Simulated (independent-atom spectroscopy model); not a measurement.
# Fe₈N: calculated X-ray and electron spectroscopy data

Density 7.592 g/cm³ (from a DFT-relaxed cell); formula mass 461 g/mol; mass fractions Fe 97.0 %, N 3.0 %.

**X-ray fluorescence.** Simulated primary fluorescence of a thick homogeneous sample (Sherman equation, xraylib cascade cross sections); no secondary enhancement or detector response. Only a fixed set of main lines is modelled (Kα, Kβ; from Sc Lℓ, Lη, Lα, Lβ1-4,6,15, Lγ1-3; from Gd Mα and Mβ, which are rough), and Siegbahn partners within 80 eV are merged at their weighted mean. Lines under 1 keV or 0.3 % are left out.

Conditions: 20.216 keV photons, incidence 90°, take-off 30° from the surface.

```csv
energy (keV),assignment,relative intensity,depth (μm)
6.400,"Fe Kα1,2",100.0,8.1
7.058,"Fe Kβ1,3",16.8,10
```

The depth is the 1/e sampling depth of each line in this geometry.

**Electron-excited X-ray lines.** Calculated thin-foil intensities (RBEB ionisation, xraylib yields and rates) for an ideal detector. Only a fixed set of main lines is modelled (Kα, Kβ; from Sc Lℓ, Lη, Lα, Lβ1-4,6,15, Lγ1-3; from Gd Mα and Mβ, which are rough), and Siegbahn partners within 80 eV are merged at their weighted mean. Lines under 0.5 % are left out.

Conditions: 60 keV beam, spectrum up to 20 keV.

```csv
energy (keV),assignment,relative intensity
0.392,"N Kα1,2",7.3
0.615,Fe Lℓ,10.1
0.628,Fe Lη,2.7
0.705,"Fe Lα1,2",94.9
0.718,Fe Lβ1,27.1
0.792,"Fe Lβ3,4",5.4
6.400,"Fe Kα1,2",100.0
7.058,"Fe Kβ1,3",13.4
```

**Photoelectron survey.** Peak areas are calculated for a homogeneous solid (computed cross sections, dipole angular factors, TPP-2M paths, tabulated binding energies of the elements, no chemical shifts). The TPP-2M gap parameter is set to 0, which shortens the paths if the solid is an insulator. At this photon energy non-dipole terms are ignored and TPP-2M is extrapolated. Listed are full shells bound by more than 14 eV, with kinetic energy above 150 eV and area above 1 % of the strongest (a doublet is listed only if both partners pass the cuts on binding and kinetic energy, and then whole if its stronger partner passes 1 %); Auger lines and the 2s levels of N, O and F are left out, and shallow levels are bands in real solids.

Conditions: photon energy 5414.7 eV, 45° between source and analyser.

```
binding energy (eV)  assignment  relative intensity
               52.7       Fe 3p                16.4
               91.3       Fe 3s                16.3
              401.6        N 1s                 1.6
              706.8    Fe 2p3/2                76.8
              719.9    Fe 2p1/2                40.9
              844.6       Fe 2s               100.0
```

**Photon attenuation.** Mixture-rule values, computed from tabulated elemental coefficients (Elam et al. 2002): photoabsorption, coherent and incoherent scattering.

| hν (keV) | μ/ρ (cm²/g) | half-value layer (mm) | photo (%) | coherent (%) | incoherent (%) |
| --- | --- | --- | --- | --- | --- |
| 5 | 136.6 | 0.00669 | 98.2 | 1.7 | 0.0 |
| 39.3 | 3.704 | 0.246 | 91.5 | 4.9 | 3.6 |
| 41.2 | 3.246 | 0.281 | 90.7 | 5.1 | 4.2 |
| 50 | 1.904 | 0.480 | 86.5 | 6.4 | 7.2 |
| 52.4 | 1.678 | 0.544 | 85.2 | 6.7 | 8.1 |
| 80 | 0.5821 | 1.57 | 67.6 | 9.4 | 23.0 |
| 150 | 0.1946 | 4.69 | 29.2 | 8.9 | 61.9 |
| 200 | 0.1454 | 6.28 | 16.2 | 6.9 | 76.9 |
| 300 | 0.1098 | 8.32 | 6.4 | 4.2 | 89.4 |
| 661.7 | 0.07357 | 12.4 | 1.2 | 1.3 | 97.5 |
